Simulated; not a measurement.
Given:

Cs:
Space group Pm-3m (No. 221); a = 5.030 Å, b = 5.030 Å, c = 5.030 Å, α = 90.00°, β = 90.00°, γ = 90.00°

```json
[
 {"atom": "Cs", "site": "1a", "symmetry": "m-3m", "x": "0.0000", "y": "0.0000", "z": "0.0000"}
]
```

This is the r²SCAN-relaxed structure.

Task: All from the unnamed program at the r²SCAN level (PAW), unless another level is named. Predict the density of states at the Fermi level.

Result: 1.3 states/eV per atom (mean over ±0.08 eV).

The cell is a constructed one: a structure type filled with these elements; neither database checked (COD, Materials Project) lists it. It is not the phase usual at ambient conditions (space group No. 229). The cell was relaxed with r²SCAN under the symmetry of its start. At this level the phase is mechanically unstable. Spin–orbit coupling is left out wherever it is not named.

Potentials: the later of the program's two PAW sets.
